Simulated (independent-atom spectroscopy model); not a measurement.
Simulated ion backscattering from a thin film (Rutherford cross sections with L'Ecuyer screening, mean atomic weights, no energy loss or resonances); ideal resolution, and atoms about as light as the ion give no peak. Conditions: 2.3 MeV ⁴He ions, scattering angle 160°.

Question: Which composition gives this spectrum?

| energy (keV) | relative intensity |
| --- | --- |
| 1801 | 51.8 |
| 1857 | 63.1 |
| 2057 | 100.0 |

In this model the signal per atom, relative to the largest, is 0.259 for the peak at 1801, 0.315 for the peak at 1857, 1.00 for the peak at 2057.

A. LaCuGe₂
B. LaCuGe
C. La₂CuGe₆
D. LaCu₂Ge₂

Answer: D. Assignments: 1801 Cu, 1857 Ge, 2057 La. Intensity over signal per atom gives Cu 51.8/0.259 ≈ 200, Ge 63.1/0.315 ≈ 200, La 100.0/1.00 ≈ 100, in the ratio 2 : 2 : 1.
